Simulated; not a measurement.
**Structures of BeGa2: which is lowest?**

Plane-wave DFT with scalar-relativistic PAW potentials, cutoff 420 eV, Γ-centred meshes chosen by cell and gap, Gaussian smearing with energies taken to zero width. Every cell was relaxed (cell and atoms) in a run of its own, within the symmetry of its start. Functional: PBEsol.

Relaxed structures (starts from databases or built by putting these elements on another compound's sites):
A. P6_3/mmc, 6 atoms in the computed cell, a = 3.901 Å, c = 7.107 Å; sites (symmetry × multiplicity) Be -6m2 × 2, Ga 3m. × 4; start: built
B. P6/mmm, 3 atoms in the computed cell, a = 4.459 Å, c = 2.586 Å; sites (symmetry × multiplicity) Be 6/mmm × 1, Ga -6m2 × 2; start: built

Problem. Rank them by energy. Could pressure change the order?

Solution.
```csv
structure,group,E − E(lowest) (meV/atom),V (Å³/atom),gap on mesh (eV)
A,P6_3/mmc,0.0,15.61,0.00
B,P6/mmm,7.9,14.84,0.00
```

A is lowest, 8 meV/atom under B. B is denser by 0.76 Å³/atom, so pressure favours it: ΔE/ΔV, with ΔE in eV and 1 eV/Å³ = 160.2 GPa, gives about 1.7 GPa for equal enthalpy if both cells were rigid, a rough figure since the two compress differently. Other structures may lie lower than all of these, and vibrations aren't counted.

Time and hardware: of two timed runs behind this (PBEsol cell relaxation; inputs of 3 to 6 atoms), the shorter took 56 s of wall time and the longer 57 s, on one thread (processor not recorded). The program was a development build.
